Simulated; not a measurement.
RbBr (rock salt, Fm-3m) under volume change, DFT-r²SCAN with PAW potentials, scaled uniformly.

| V (Å³/atom) | E − E(relaxed) (meV/atom) | P (GPa) | gap on the k-mesh (eV) |
|---|---|---|---|
| 37.790 | 17.8 | 1.68 | 5.15 |
| 39.036 | 7.4 | 1.01 | 5.05 |
| 40.282 | 1.7 | 0.46 | 4.97 |
| 41.528 | 0.0 | 0.00 | 4.89 |
| 42.773 | 1.5 | -0.38 | 4.81 |
| 44.019 | 5.8 | -0.70 | 4.74 |
| 45.265 | 12.4 | -0.97 | 4.68 |

### Question
What does a third-order Birch–Murnaghan fit give for V₀, B₀ and B′?

### Answer
V₀ = 41.53 Å³/atom, B₀ = 14.0 GPa, B′ = 5.1.

### Question
How does the gap respond to pressure near equilibrium?

### Answer
dE_g/d ln V ≈ -2.6 eV, so dE_g/dP = −(dE_g/d ln V)/B₀ ≈ 180 meV/GPa (for the gap sampled on this mesh).

Symmetry was held in the r²SCAN relaxation. Scalar-relativistic: spin–orbit coupling is off unless named, which matters more the heavier the elements.

Potentials: the later of the program's two PAW sets.
